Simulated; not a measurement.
A run. Input:

Input:
```yaml
crystal:
  lattice:
    - [0.0, 2.045, 2.045]
    - [2.045, 0.0, 2.045]
    - [2.045, 2.045, 0.0]
  atoms:
    - { symbol: Ag, position: [0.0, 0.0, 0.0] }
kpoints:
  mp_grid: { grid: [14, 14, 14] }
hamiltonian:
  xc: r2scan
  dispersion: d4
  pseudopotentials: { kind: paw }
scf:
  occupations: { method: gaussian, width: 0.1 }
relax:
  f_tol: 0.02
  max_steps: 150
  cell: {}
output: { eigenvalues: true }
```

Output (shortened):

```
Pseudopotential: Ag, paw, valence charge 19
Functional definition: r2SCAN
Crystal: 1 atoms, lattice volume = 17.104 Å³
Basis set: ecut = 500 eV, 411 PW (Γ), exchange–correlation on 96×96×96 points (64 copies of the dense FFT grid, shifted against one another)
Bands: 14, of which v1, the nominal top of the filled ones, is band 10 counted from 1 (9 counted from 0)
Symmetry: 48 space group operations
Space group: Fm-3m (ITA 225), of the structure as read, at distance tolerance 2.6e-5 Å
k-points: 104 of 2744
SCF iter   1: F=—  HF=-7604.143670 eV  |F-HF|=—  |Δ(HF+E_count)|=         —  Δρ=1.09e-2  dr2=1.88e-2  dr2_τ=5.76e-4  ethr=1.77e-3  ⟨swp⟩=4.5  Hψ=7418  notcnv=0
preconditioner: auto → none
SCF iter   2: F=—  HF=-7604.140956 eV  |F-HF|=—  |Δ(HF+E_count)|=   2.71e-3  Δρ=6.17e-3  dr2=2.46e-3  dr2_τ=6.52e-4  ethr=9.89e-5  ⟨swp⟩=2.3  Hψ=3061  notcnv=0  defer=43
SCF iter   3: F=—  HF=-7604.140499 eV  |F-HF|=—  |Δ(HF+E_count)|=   4.57e-4  Δρ=2.37e-3  dr2=4.40e-4  dr2_τ=2.59e-5  ethr=1.30e-5  ⟨swp⟩=2.3  Hψ=2168  notcnv=0  defer=43
SCF iter   4: F=—  HF=-7604.140430 eV  |F-HF|=—  |Δ(HF+E_count)|=   6.87e-5  Δρ=4.70e-4  dr2=1.54e-5  dr2_τ=1.87e-6  ethr=2.31e-6  ⟨swp⟩=1.0  Hψ=1413  notcnv=0  defer=43
SCF iter   5: F=—  HF=-7604.140427 eV  |F-HF|=—  |Δ(HF+E_count)|=   3.02e-6  Δρ=5.27e-5  dr2=1.75e-7  dr2_τ=3.06e-8  ethr=8.08e-8  ⟨swp⟩=1.6  Hψ=1776  notcnv=0  defer=43
SCF iter   6: F=-7604.140427 eV  HF=-7604.140427 eV  |F-HF|=1.15e-8  |Δ(HF+E_count)|=   2.65e-7  Δρ=8.15e-6  dr2=8.34e-9  dr2_τ=4.85e-10  ethr=5.26e-10  ⟨swp⟩=5.8  Hψ=6259  notcnv=0
SCF 1 converged in 6 iterations: F = -7604.140427 eV  dr2 = 8.34e-9
relax step   1: F+E_penalty+E_count = -7604.14042733 eV  Δ(F+E_penalty+E_count) = +0.000e0 eV  max|allowed force component| = 0.000e0 eV/Å  Δτ_max = 0.0000 Å  P = -0.488 GPa  Ω = 17.104 Å³  (6 SCF iters, dr2 threshold 1.00e-7 eV, accepted)
Crystal: 1 atoms, lattice volume = 16.965 Å³
iter 1 solved again at ethr=1.79e-6 eV; its pass at ethr=3.10e-3 eV (dr2=3.40e-4 eV) is discarded
SCF iter   1: F=—  HF=-7604.138358 eV  |F-HF|=—  |Δ(HF+E_count)|=         —  Δρ=1.43e-3  dr2=3.57e-4  dr2_τ=1.64e-3  ethr=1.79e-6  ⟨swp⟩=2.5  Hψ=9050  notcnv=0
preconditioner: auto → none
SCF iter   2: F=—  HF=-7604.140626 eV  |F-HF|=—  |Δ(HF+E_count)|=   2.27e-3  Δρ=1.30e-3  dr2=2.21e-4  dr2_τ=1.59e-5  ethr=1.79e-6  ⟨swp⟩=2.1  Hψ=2256  notcnv=0
SCF iter   3: F=—  HF=-7604.140552 eV  |F-HF|=—  |Δ(HF+E_count)|=   7.42e-5  Δρ=3.40e-4  dr2=1.20e-5  dr2_τ=8.76e-7  ethr=1.16e-6  ⟨swp⟩=2.4  Hψ=2087  notcnv=0
SCF iter   4: F=—  HF=-7604.140556 eV  |F-HF|=—  |Δ(HF+E_count)|=   3.71e-6  Δρ=1.51e-4  dr2=3.75e-6  dr2_τ=1.10e-7  ethr=6.34e-8  ⟨swp⟩=2.0  Hψ=2451  notcnv=0
SCF iter   5: F=—  HF=-7604.140555 eV  |F-HF|=—  |Δ(HF+E_count)|=   7.92e-7  Δρ=7.04e-5  dr2=8.13e-7  dr2_τ=1.92e-8  ethr=1.97e-8  ⟨swp⟩=1.3  Hψ=1625  notcnv=0
SCF iter   6: F=—  HF=-7604.140555 eV  |F-HF|=—  |Δ(HF+E_count)|=   1.61e-7  Δρ=3.16e-5  dr2=1.62e-7  dr2_τ=4.09e-9  ethr=4.28e-9  ⟨swp⟩=1.7  Hψ=1836  notcnv=0
SCF iter   7: F=-7604.140555 eV  HF=-7604.140555 eV  |F-HF|=2.52e-8  |Δ(HF+E_count)|=   3.31e-8  Δρ=1.45e-5  dr2=3.35e-8  dr2_τ=9.04e-10  ethr=5.26e-10  ⟨swp⟩=3.8  Hψ=3972  notcnv=0
SCF 2 converged in 7 iterations: F = -7604.140555 eV  dr2 = 3.35e-8
relax step   2: F+E_penalty+E_count = -7604.14055498 eV  Δ(F+E_penalty+E_count) = -1.277e-4 eV  max|allowed force component| = 0.000e0 eV/Å  Δτ_max = 0.0000 Å  P = +0.398 GPa  Ω = 16.965 Å³  energy of the carried Pulay correction = +8.507e-5 eV  (7 SCF iters, …
Crystal: 1 atoms, lattice volume = 17.027 Å³
iter 1 solved again at ethr=3.44e-7 eV; its pass at ethr=3.10e-3 eV (dr2=6.53e-5 eV) is discarded
SCF iter   1: F=—  HF=-7604.140160 eV  |F-HF|=—  |Δ(HF+E_count)|=         —  Δρ=6.29e-4  dr2=6.94e-5  dr2_τ=3.32e-4  ethr=3.44e-7  ⟨swp⟩=2.5  Hψ=9007  notcnv=0
preconditioner: auto → none
SCF iter   2: F=—  HF=-7604.140607 eV  |F-HF|=—  |Δ(HF+E_count)|=   4.47e-4  Δρ=5.83e-4  dr2=4.49e-5  dr2_τ=3.19e-6  ethr=3.44e-7  ⟨swp⟩=2.1  Hψ=2277  notcnv=0
SCF iter   3: F=—  HF=-7604.140594 eV  |F-HF|=—  |Δ(HF+E_count)|=   1.34e-5  Δρ=1.57e-4  dr2=2.59e-6  dr2_τ=1.85e-7  ethr=2.36e-7  ⟨swp⟩=2.4  Hψ=2070  notcnv=0
SCF iter   4: F=—  HF=-7604.140594 eV  |F-HF|=—  |Δ(HF+E_count)|=   3.05e-7  Δρ=7.31e-5  dr2=8.71e-7  dr2_τ=2.58e-8  ethr=1.36e-8  ⟨swp⟩=2.0  Hψ=2451  notcnv=0
SCF iter   5: F=—  HF=-7604.140593 eV  |F-HF|=—  |Δ(HF+E_count)|=   1.88e-7  Δρ=3.47e-5  dr2=1.96e-7  dr2_τ=4.75e-9  ethr=4.58e-9  ⟨swp⟩=1.2  Hψ=1585  notcnv=0
SCF iter   6: F=-7604.140593 eV  HF=-7604.140593 eV  |F-HF|=2.95e-8  |Δ(HF+E_count)|=   3.89e-8  Δρ=1.56e-5  dr2=3.92e-8  dr2_τ=9.80e-10  ethr=5.26e-10  ⟨swp⟩=3.7  Hψ=3951  notcnv=0
SCF 3 converged in 6 iterations: F = -7604.140593 eV  dr2 = 3.92e-8
relax step   3: F+E_penalty+E_count = -7604.14059338 eV  Δ(F+E_penalty+E_count) = -3.840e-5 eV  max|allowed force component| = 0.000e0 eV/Å  Δτ_max = 0.0000 Å  P = -0.003 GPa  Ω = 17.027 Å³  energy of the carried Pulay correction = +4.698e-5 eV  (6 SCF iters, …
Crystal: 1 atoms, lattice volume = 17.027 Å³
iter 1 solved again at ethr=4.51e-10 eV; its pass at ethr=3.10e-3 eV (dr2=8.57e-8 eV) is discarded
SCF iter   1: F=—  HF=-7604.140546 eV  |F-HF|=—  |Δ(HF+E_count)|=         —  Δρ=2.27e-5  dr2=5.01e-8  dr2_τ=4.39e-8  ethr=4.51e-10  ⟨swp⟩=3.9  Hψ=12205  notcnv=0
preconditioner: auto → none
SCF iter   2: F=—  HF=-7604.140546 eV  |F-HF|=—  |Δ(HF+E_count)|=  7.49e-10  Δρ=8.56e-6  dr2=5.49e-9  dr2_τ=1.41e-9  ethr=2.64e-10  ⟨swp⟩=2.7  Hψ=2353  notcnv=0
SCF iter   3: F=—  HF=-7604.140546 eV  |F-HF|=—  |Δ(HF+E_count)|=  2.06e-10  Δρ=4.37e-6  dr2=5.81e-10  dr2_τ=4.82e-10  ethr=2.89e-11  ⟨swp⟩=2.0  Hψ=2007  notcnv=0
SCF iter   4: F=—  HF=-7604.140546 eV  |F-HF|=—  |Δ(HF+E_count)|=   1.06e-9  Δρ=7.41e-7  dr2=1.16e-11  dr2_τ=1.59e-11  ethr=3.06e-12  ⟨swp⟩=2.0  Hψ=2043  notcnv=0
SCF iter   5: F=-7604.140546 eV  HF=-7604.140546 eV  |F-HF|=1.82e-12  |Δ(HF+E_count)|=  3.64e-11  Δρ=7.21e-8  dr2=1.17e-13  dr2_τ=1.70e-13  ethr=1.00e-12  ⟨swp⟩=4.9  Hψ=5182  notcnv=0
SCF 4 converged in 5 iterations: F = -7604.140546 eV  dr2 = 1.17e-13
relax step   4: F+E_penalty+E_count = -7604.14054577 eV  Δ(F+E_penalty+E_count) = +4.761e-5 eV  max|allowed force component| = 0.000e0 eV/Å  Δτ_max = 0.0000 Å  P = -0.006 GPa  Ω = 17.027 Å³  stress off target by 6.07e-3 GPa  SCF on the basis re-selected at …
basis re-selected at this cell: Δ(F+E_penalty+E_count) = +4.761e-5 eV, ΔP = -0.003 GPa vs the last step
SCF converged after 5 iterations
Stability not checked: this state was not tested for a lower state beside it, because too few of the mixer's solves of this state at the end of the SCF gave a …
Free energy (F): -7604.140546 eV
Harris-Foulkes:  -7604.140546 eV  (|F-HF|=1.82e-12)
Internal energy: -7604.138885 eV  (E = F + TS)
E sigma→0 (E₀):  -7604.139715 eV
Entropy (-TS):   -0.001661 eV (-1.661 meV/atom)
Fermi energy:    17.334813 eV
--- Per-component energies (eV) ---
  E_band       = -253.850323
  E_kinetic    = 528.264894
  E_local      = -2196.007588  (includes V_loc(G=0)·N_el)
  E_nonlocal   = 81.193455
  E_hartree    = 1002.034380
  E_xc         = -178.583475
  E_vxc        = -263.101755  (∫ρ·V_xc dr)
  E_paw        = -3922.322969  (= ΣΔE_a)
  E_vpaw       = -427.203528  (= ΣTr[D̂ρ^β])
  E_aug_tail   = 0.000061  (compensation charges beyond the density's cutoff)
  E_vtau       = 18.935375  (kinetic-family band-sum trace: ∫τ·v_τ [+ j·A + Jᵃ·Aᵃ] dr)
  E_ewald      = -2918.011541
  E_disp       = -0.196791  (pairwise vdW)
  E_core_change = -0.509311  (= ΣΔE_core)
  E_smearing   = -0.001661  (= −TS)
  E_closure    = 0.000000  (closes the sum)
  Σ components = -7604.140546   (vs F -7604.140546, Δ=0.00e0)
  [band-id]    e_kinetic+e_local+e_nonlocal+2·e_hartree+e_vxc+e_vpaw+e_augmentation_tail+e_vtau = -253.850327   (vs E_band -253.850323, Δ=-4.41e-6)
--- Forces (eV/Å), atoms counted from 1 ---
  atom   1  Ag     0.00000000     0.00000000     0.00000000
  max |Σ_I F_I| component: 0.0 eV/Å
--- Stress (GPa, compression-positive) ---
       -0.006072       0.000000       0.000000
        0.000000      -0.006072       0.000000
        0.000000       0.000000      -0.006072
  P = ⅓ Tr σ = -0.0061 GPa (-0.061 kbar)
--- Band table (eV; the first three rows and the last of 104) ---
  k-point 0: bands = ["-77.2981", "-39.8235", "-39.8235", "-39.8235", "9.4276", "12.2266", "12.2266", "12.2266", "13.2713", "13.2713", "33.7720", "37.5493", "37.5493", "37.5493"]
  k-point 1: bands = ["-77.2973", "-39.8320", "-39.8248", "-39.8248", "9.5924", "12.1906", "12.2714", "12.2714", "13.2547", "13.2547", "33.7961", "36.2901", "37.6262", "37.6262"]
  k-point 2: bands = ["-77.2948", "-39.8559", "-39.8284", "-39.8284", "10.0484", "12.1331", "12.3740", "12.3740", "13.2365", "13.2365", "32.9269", "34.8407", "37.7931", "37.7931"]
  k-point 103: bands = ["-77.2741", "-39.9486", "-39.9271", "-39.8901", "11.2856", "11.6352", "12.3322", "13.3394", "14.3075", "22.6936", "24.5218", "24.6499", "25.9936", "39.4965"]
--- Relaxed structure (3 steps of the walk, 3 accepted, 1 SCFs on fresh bases) ---
  F+E_penalty+E_count = -7604.14054577 eV   max|allowed force component| = 0.000e0 eV/Å   (the final SCF, on the basis selected at the relaxed cell)
  cell:  # Å, volume = 17.0273 Å³
    - [0.0, 2.041917919707001, 2.041917919707001]
    - [2.041917919707001, 0.0, 2.041917919707001]
    - [2.041917919707001, 2.041917919707001, 0.0]
  atoms:
    - { symbol: Ag, position: [0.0, 0.0, 0.0] }
```

Cost: about 20 core-seconds (a rough figure) on shared cores.

The r²SCAN+D4 relaxation kept the symmetry of its start. The run is not spin-polarised. The pairwise dispersion correction was not fitted to metals. Spin–orbit coupling is left out wherever it is not named.

Potentials: the later of the program's two PAW sets.

The program is a plane-wave DFT code.
